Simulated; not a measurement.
Input:

Input:
```yaml
crystal:
  lattice:
    - [0.0, 2.6906158928, 2.6906158928]
    - [2.6906158928, 0.0, 2.6906158928]
    - [2.6906158928, 2.6906158928, 0.0]
  atoms:
    - { symbol: Ag, position: [0.0, 0.0, 0.0] }
    - { symbol: Nb, position: [0.5, 0.5, 0.5] }
kpoints:
  mp_grid: { grid: [10, 10, 10] }
  band_path:
    path:
      - [[0.0, 0.0, 0.0], [0.5, 0.0, 0.5], [0.625, 0.25, 0.625]]  # Γ-X-U
      - [[0.375, 0.375, 0.75], [0.0, 0.0, 0.0], [0.5, 0.5, 0.5], [0.5, 0.25, 0.75], [0.5, 0.0, 0.5]]  # K-Γ-L-W-X
    npoints: 12
basis: { xc_grid: 2 }
hamiltonian:
  xc: pbesol
  pseudopotentials: { paw: { folder: ./paw }, kind: paw_fr }
magnetization: { noncollinear: true, spin_orbit: true }
scf:
  n_extra_bands: 12
  convergence: { dr2_threshold: 0.0000000001 }
  occupations: { method: gaussian, width: 0.05 }
output: { eigenvalues: true }
```

Output (shortened):

```
Pseudopotential: Ag, paw, valence charge 19
Pseudopotential: Nb, paw, valence charge 13
Functional definition: PBEsol
non-collinear run that drives no moment, with spin-orbit …
Crystal: 2 atoms, lattice volume = 38.957 Å³
Basis set: ecut = 420 eV, 749 PW (Γ), exchange–correlation on 54×54×54 points (8 copies of the dense FFT grid, shifted against one another)
Bands: 44, of which v1, the nominal top of the filled ones, is band 32 counted from 1 (31 counted from 0)
Symmetry: 48 space group operations + 48 with time reversal
k-points: 47 of 1000
Projection manifold: j_resolved (fully-relativistic pseudo-atomic orbitals)
SCF iter   1: F=—  HF=-12020.562056 eV  |F-HF|=—  |Δ(HF+E_count)|=         —  Δρ=1.35e-1  dr2=7.73e0  dr2_m=0.00e0 (ungated)  ethr=3.10e-3  |M|=0.00e0 ∫|m|=0.00e0 μB  |m|>n=0.0e0 m-floor=0.0e0 τ_xc=0.0e0  β_m=0.30  ⟨swp⟩=7.2  Hψ=4890  notcnv=0  defer=22
preconditioner: auto → Kerker (q_TF=auto, 2.640 Å⁻¹)
spin=Noncollinear: Kerker preconditioning applied to the charge; magnetization (m_x, m_y, m_z) channels mix plain (no charge-response kernel on spin).
SCF iter   2: F=—  HF=-12019.242984 eV  |F-HF|=—  |Δ(HF+E_count)|=    1.32e0  Δρ=6.40e-2  dr2=1.81e0  dr2_m=0.00e0 (ungated)  ethr=3.10e-3  |M|=0.00e0 ∫|m|=0.00e0 μB  |m|>n=0.0e0 m-floor=0.0e0 τ_xc=0.0e0  β_m=0.41  ⟨swp⟩=2.2  Hψ=2050  notcnv=0  defer=242
SCF iter   3: F=—  HF=-12018.784750 eV  |F-HF|=—  |Δ(HF+E_count)|=   4.58e-1  Δρ=2.69e-2  dr2=2.99e-1  dr2_m=0.00e0 (ungated)  ethr=3.10e-3  |M|=0.00e0 ∫|m|=0.00e0 μB  |m|>n=0.0e0 m-floor=0.0e0 τ_xc=0.0e0  β_m=0.62  ⟨swp⟩=2.0  Hψ=1607  notcnv=0  defer=240
SCF iter   4: F=—  HF=-12018.701698 eV  |F-HF|=—  |Δ(HF+E_count)|=   8.31e-2  Δρ=6.38e-3  dr2=1.11e-2  dr2_m=0.00e0 (ungated)  ethr=9.35e-4  |M|=0.00e0 ∫|m|=0.00e0 μB  |m|>n=0.0e0 m-floor=0.0e0 τ_xc=0.0e0  β_m=0.81  ⟨swp⟩=2.3  Hψ=1574  notcnv=0  defer=238
SCF iter   5: F=—  HF=-12018.701522 eV  |F-HF|=—  |Δ(HF+E_count)|=   1.76e-4  Δρ=1.40e-3  dr2=6.83e-4  dr2_m=0.00e0 (ungated)  ethr=3.47e-5  |M|=0.00e0 ∫|m|=0.00e0 μB  |m|>n=0.0e0 m-floor=0.0e0 τ_xc=0.0e0  β_m=0.89  ⟨swp⟩=2.0  Hψ=1650  notcnv=0  defer=236
SCF iter   6: F=—  HF=-12018.701481 eV  |F-HF|=—  |Δ(HF+E_count)|=   4.14e-5  Δρ=4.38e-4  dr2=7.28e-5  dr2_m=0.00e0 (ungated)  ethr=2.13e-6  |M|=0.00e0 ∫|m|=0.00e0 μB  |m|>n=0.0e0 m-floor=0.0e0 τ_xc=0.0e0  β_m=0.94  ⟨swp⟩=2.3  Hψ=1551  notcnv=0  defer=236
SCF iter   7: F=—  HF=-12018.701478 eV  |F-HF|=—  |Δ(HF+E_count)|=   2.58e-6  Δρ=6.12e-5  dr2=1.86e-6  dr2_m=0.00e0 (ungated)  ethr=2.27e-7  |M|=0.00e0 ∫|m|=0.00e0 μB  |m|>n=0.0e0 m-floor=0.0e0 τ_xc=0.0e0  β_m=0.97  ⟨swp⟩=2.5  Hψ=1264  notcnv=0  defer=236
SCF iter   8: F=—  HF=-12018.701474 eV  |F-HF|=—  |Δ(HF+E_count)|=   3.99e-6  Δρ=9.20e-6  dr2=2.29e-8  dr2_m=0.00e0 (ungated)  ethr=5.80e-9  |M|=0.00e0 ∫|m|=0.00e0 μB  |m|>n=0.0e0 m-floor=0.0e0 τ_xc=0.0e0  β_m=0.99  ⟨swp⟩=2.2  Hψ=1224  notcnv=0  defer=236
SCF iter  10: F=-12018.701474 eV  HF=-12018.701474 eV  |F-HF|=3.64e-12  |Δ(HF+E_count)|=  1.09e-10  Δρ=2.41e-7  dr2=1.37e-11  dr2_m=0.00e0 (ungated)  ethr=1.00e-12  |M|=0.00e0 ∫|m|=0.00e0 μB  |m|>n=0.0e0 m-floor=0.0e0 τ_xc=0.0e0  ⟨swp⟩=8.3  Hψ=3301  notcnv=0
SCF 1 converged in 10 iterations: F = -12018.701474 eV  dr2 = 1.37e-11
NSCF: frozen V_eff on 74 k-points
SCF converged after 10 iterations
Magnetization: |M| = 0.0000 μB,  M = (+0.0000, +0.0000, +0.0000) μB
Absolute magnetization: 0.0000 μB (∫|m|)
  site 0: m = (+0.0000, +0.0000, +0.0000) μB, |m| = 0.0000 μB  (R = 1.11 Å)
  site 1: m = (+0.0000, +0.0000, +0.0000) μB, |m| = 0.0000 μB  (R = 1.11 Å)
Free energy (F): -12018.701474 eV
Harris-Foulkes:  -12018.701474 eV  (|F-HF|=3.64e-12)
Internal energy: -12018.698544 eV  (E = F + TS)
E sigma→0 (E₀):  -12018.700009 eV
Entropy (-TS):   -0.002930 eV (-1.465 meV/atom)
Fermi energy:    15.618314 eV
--- Per-component energies (eV) ---
  E_band       = -386.950716
  E_kinetic    = 834.678072
  E_local      = -3216.218460  (includes V_loc(G=0)·N_el)
  E_nonlocal   = 130.339884
  E_hartree    = 1439.354976
  E_xc         = -321.134120
  E_vxc        = -398.976157  (∫ρ·V_xc dr)
  E_paw        = -6914.788284  (= ΣΔE_a)
  E_vpaw       = -615.484663  (= ΣTr[D̂ρ^β])
  E_aug_tail   = 0.000438  (compensation charges beyond the density's cutoff)
  E_ewald      = -3971.445626
  E_core_change = 0.514576  (= ΣΔE_core)
  E_smearing   = -0.002930  (= −TS)
  E_closure    =  0.000000  (closes the sum)
  Σ components = -12018.701474   (vs F -12018.701474, Δ=0.00e0)
  [band-id]    e_kinetic+e_local+e_nonlocal+2·e_hartree+e_vxc+e_vpaw+e_augmentation_tail = -386.950934   (vs E_band -386.950716, Δ=-2.18e-4)
--- Band table (eV; the first three rows and the last of 47) ---
  k-point 0: bands = ["-77.1037", "-77.1037", "-44.1358", "-44.1358", "-39.6381", "-39.6381", "-38.9976", "-38.9976", "-38.9976", "-38.9976", "-17.1195", "-17.1195", "-14.9832", "-14.9832", "-14.9832", "-14.9832", "8.8068", "8.8068", "9.3639", "9.3639", …
  k-point 1: bands = ["-77.1037", "-77.1037", "-44.1361", "-44.1361", "-39.6402", "-39.6402", "-38.9977", "-38.9977", "-38.9948", "-38.9948", "-17.1241", "-17.1241", "-14.9924", "-14.9924", "-14.9865", "-14.9865", "9.0056", "9.0056", "9.4292", "9.4292", …
  k-point 2: bands = ["-77.1036", "-77.1036", "-44.1367", "-44.1367", "-39.6454", "-39.6454", "-38.9979", "-38.9979", "-38.9876", "-38.9876", "-17.1361", "-17.1361", "-15.0162", "-15.0162", "-14.9950", "-14.9950", "9.5408", "9.5408", "9.6061", "9.6061", …
  k-point 46: bands = ["-77.1034", "-77.1034", "-44.1382", "-44.1382", "-39.6373", "-39.6373", "-39.0019", "-39.0019", "-38.9904", "-38.9904", "-17.1684", "-17.1684", "-15.0592", "-15.0592", "-15.0425", "-15.0425", "9.6807", "9.6807", "9.8166", "9.8166", …
```

Cost: around 29 core-seconds (rough) on shared cores.

Space group Fm-3m (rock salt). The start of the workflow was typed in or built on a structure type; neither database checked (COD, Materials Project) lists it. Its standing as an ambient phase is unchecked. The cell was relaxed with PBEsol under the symmetry of its start. At this level the phase is mechanically unstable. The run is not spin-polarised. Its formation energy is positive at this level, so the cell may be metastable or incomplete.

Potentials: the earlier of the program's two PAW sets. The files were generated under PBE; for other functionals the program regenerates the frozen cores, and for LDA and PBEsol the local potential too.

The program is a plane-wave DFT code.
